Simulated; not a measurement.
A: ZnSiP2 (chalcopyrite), a = 5.3775 Å, b = 5.3775 Å, c = 10.4661 Å, α = 90.00°, β = 90.00°, γ = 90.00°
B: SiC (wurtzite), a = b = 3.0753 Å, c = 5.0482 Å, α = β = 90.00°, γ = 120.00°
C: CaHBr (space group P4/nmm), a = b = 3.8330 Å, c = 8.2397 Å, α = β = γ = 90.00°
D: hypothetical PbS (space group P6_3/mmc), a = b = 5.001 Å, c = 5.982 Å, α = β = 90.00°, γ = 120.00°

Scan: energy against volume (even scaling of the relaxed cell, symmetry kept). One method and one kind of scan serve all of them; meshes and ranges differ. All were relaxed with their symmetry unable to fall. PbS was placed on the wurtzite prototype; in this space group it isn't among the measured cells at hand, so it is a hypothetical phase, unless it forms under other conditions; the measured ambient cells at hand have space group No. 225. Relaxed ZnSiP2 has the space group of a phase filed in the COD or a table of measured cells, and wasn't matched to it further. Spin-orbit coupling is left out. The relaxation of PbS began in P6_3mc and ended in this group.

Problem. Put the candidates in order of bulk modulus at fixed cell shape (fitted), lowest first, for r2SCAN (plane waves to 500 eV, PAW, scalar-relativistic).

Solution. C (29.2 GPa), D (44.7 GPa), A (93.6 GPa), B (228 GPa)

(Under strain, the slope of the energy per volume gives the stress and its curvature an elastic modulus.)
